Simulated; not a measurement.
**CmCd3 (AuCu3-type structure)**

Level of theory: DFT, PBEsol, scalar-relativistic, collinear spin; plane waves to 420 eV with PAW datasets, 8×8×8 k-mesh, Gaussian smearing of 0.05 eV; PAW files: the program's generated set soft_2.

```
Cm Cd
1.0
     4.56112    0.00000    0.00000
     0.00000    4.56112    0.00000
     0.00000    0.00000    4.56112
Cm Cd
1 3
Direct
  0.00000 0.00000 0.00000
  0.00000 0.50000 0.50000
  0.50000 0.50000 0.00000
  0.50000 0.00000 0.50000
```

The cell came from substitution into a structure type; no database entry of this phase was matched, which doesn't show that none exists.

Magnetic state: ferromagnetic, site spin moments Cm 7.06; Cd 0.08 μB.

The cell is relaxed to zero pressure at this level.

Path: Γ–X–M–Γ–R–X | R–M, with Γ = (0.000, 0.000, 0.000), X = (0.000, 0.500, 0.000), M = (0.500, 0.500, 0.000), R = (0.500, 0.500, 0.500) in reciprocal vectors of the calculation's cell.

Levels between -6 and 6 eV from the Fermi level at the path's named points:
```tsv
point	spin	below E_F (eV)	above E_F (eV)
Γ	up	-3.21 -3.21 -3.21 -3.18 -3.18 -3.18 -3.14 -1.15 -1.15	0.42 0.42 0.42 2.82 2.82 2.82 4.15 5.84 5.84
Γ	down	-0.55 -0.55	0.01 0.01 0.01 0.51 0.51 0.51 0.71 1.48 1.48 1.48 4.17 4.17 4.17 4.72
X	up	-5.73 -5.56 -3.25 -3.16 -3.16 -3.12 -3.12 -3.08 -3.08 -0.50 -0.50 -0.47	1.71 2.23 2.76 3.77 3.77 4.79 5.41 5.95 5.95
X	down	-5.28 -5.26	0.03 0.20 0.20 0.43 0.56 0.56 0.67 0.73 0.81 0.81 2.52 3.41 4.12 4.41 4.41 5.17
M	up	-4.89 -3.45 -3.45 -3.22 -3.14 -3.14 -3.14 -3.08 -3.06 -2.82 -2.82	0.33 0.33 2.72 2.98 3.06 4.40 5.15 5.15
M	down	-4.61 -2.82 -2.82 -2.52	0.61 0.61 0.65 0.73 0.73 0.80 0.81 1.24 1.24 3.51 4.04 4.44 4.64 5.77 5.77
R	up	-3.38 -3.17 -3.17 -3.17 -3.14 -3.14 -3.14 -2.85 -2.85 -2.85 -1.66 -0.67 -0.67 -0.67	2.33 3.59 3.59
R	down	-2.48 -2.48 -2.48 -2.04 -0.21 -0.21 -0.21	0.69 0.69 0.69 0.82 0.82 0.82 0.95 3.39 5.17 5.17
```

Q: By these bands, is it a metal or an insulator, and if it has a gap, where are the band edges on this path?

A: A metal: bands cross the Fermi level.

Without a U the 5f levels of Cm lie too near the Fermi level, so their share of the states there, and what hangs on it, is overstated. No spin–orbit coupling, a notable omission for heavy elements. The run wasn't fully tested for a lower electronic state. Site moments are of spin, integrated over atomic spheres. No antiparallel order was tried.

Timing: the run behind this (4 atoms in its input, 2 SCF iterations) took 40 s of wall time on 4 threads (processor not recorded). The command was `dft run input.yaml --threads 4 --pin off --max-ram 4096MiB --backend cpu --events-out ev --progress --plain --runs-dir out`. The program was a development build.
